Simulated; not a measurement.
The relaxed structure here is a generated cell of InSb: the first start was made by placing the elements on the sites of a structure type, and the end was not matched to a known phase here, so it may be hypothetical. Known forms of InSb include space group No. 216.

One stationary structure of InSb. Space group P6₃/mmc (No. 194), NiAs type. The numbers are results of r2SCAN (plane waves to 500 eV, PAW, scalar-relativistic), not measurements.

```cif
data_In2Sb2
_chemical_formula_sum 'In2 Sb2'
_space_group_name_H-M_alt 'P63/mmc'
_space_group_IT_number 194
_space_group_name_Hall '-P 6c 2c'
_cell_length_a 4.25005
_cell_length_b 4.25005
_cell_length_c 7.30212
_cell_angle_alpha 90.000
_cell_angle_beta 90.000
_cell_angle_gamma 120.000
loop_
_atom_site_label
_atom_site_type_symbol
_atom_site_symmetry_multiplicity
_atom_site_Wyckoff_symbol
_atom_site_fract_x
_atom_site_fract_y
_atom_site_fract_z
_atom_site_occupancy
In1 In 2 a 0.00000 0.00000 0.00000 1
Sb1 Sb 2 c 0.33333 0.66667 0.25000 1
```

| Property | Result |
|---|---|
| Volume per atom | 28.56 Å³ |
| Density | 6.88 g/cm³ |
| Band gap | zero (metallic) |
| Density of states at the Fermi level | about 0.48 states/eV/atom (0.05 eV Fermi–Dirac broadening, 13×13×7 k-mesh) |
| Shortest distances | In–Sb 3.06 Å |
| k-mesh | 13×13×7 |

Band energies at high-symmetry points (eV from the Fermi level; labels of this space group; no spin-orbit coupling), from −5 eV up to 3.8 eV:

```csv
point,energies
Γ,-0.43 -0.38 -0.11 -0.11 0.52 0.52 2.65
M,-4.21 -4.12 -3.46 -2.09 0.31 1.10 1.62 2.53 2.72
K,-3.56 -3.40 -2.70 -2.70 -2.46 -2.46
A,-4.37 -4.37 0.23 0.23 0.23 0.23 2.11 2.11
L,-1.57 -1.57 -1.26 -1.26 -0.48 -0.48 3.38 3.38
H,-3.88 -3.88 -0.19 -0.19 0.44 0.44 2.26 2.26
```

No spin polarisation in the result.

The run could not lose the symmetry of its start; a randomly shaken copy of 8 atoms returns to this structure.

All atoms sit on sites fixed by symmetry, so only the cell could relax.
